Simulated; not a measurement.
Consider the following.

Sr2ZnWO6:
```cif
data_O12Sr4W2Zn2
_chemical_formula_sum 'Sr4 Zn2 W2 O12'
_space_group_name_H-M_alt 'I4/m'
_space_group_IT_number 87
_space_group_name_Hall '-I 4'
_cell_length_a 5.57451
_cell_length_b 5.57451
_cell_length_c 8.03235
_cell_angle_alpha 90.000
_cell_angle_beta 90.000
_cell_angle_gamma 90.000
loop_
_atom_site_label
_atom_site_type_symbol
_atom_site_symmetry_multiplicity
_atom_site_Wyckoff_symbol
_atom_site_fract_x
_atom_site_fract_y
_atom_site_fract_z
_atom_site_occupancy
Sr1 Sr 4 d 0.00000 0.50000 0.25000 1
Zn1 Zn 2 b 0.00000 0.00000 0.50000 1
W1 W 2 a 0.00000 0.00000 0.00000 1
O1 O 8 h 0.28133 0.19755 0.00000 1
O2 O 4 e 0.00000 0.00000 0.23914 1
```
(The calculation used a cell of 10 atoms; values per cell refer to that cell.)

This is the r²SCAN-relaxed structure.

Q: All from r²SCAN in a plane-wave PAW code, unless another level is named. Predict the Bader charges.

A: Sr +1.65, Zn +1.41, W +3.11, O -1.31 to -1.30 e.

The first step of the workflow began from a Materials Project structure, measured or hypothetical; the Crystallography Open Database copy checked does not list it. COD files the formula under space group No. 14, 225, so this cell is another polymorph or a model. The cell is a double perovskite with Zn and W in rock-salt order. Whether it is the stable phase at ambient conditions was not checked. The cell was relaxed with r²SCAN under the symmetry of its start; its stability against distortions is not shown here. No spin polarisation was allowed. No Hubbard U is applied. Spin–orbit coupling is left out wherever it is not named.

Potentials: the later of the program's two PAW sets.
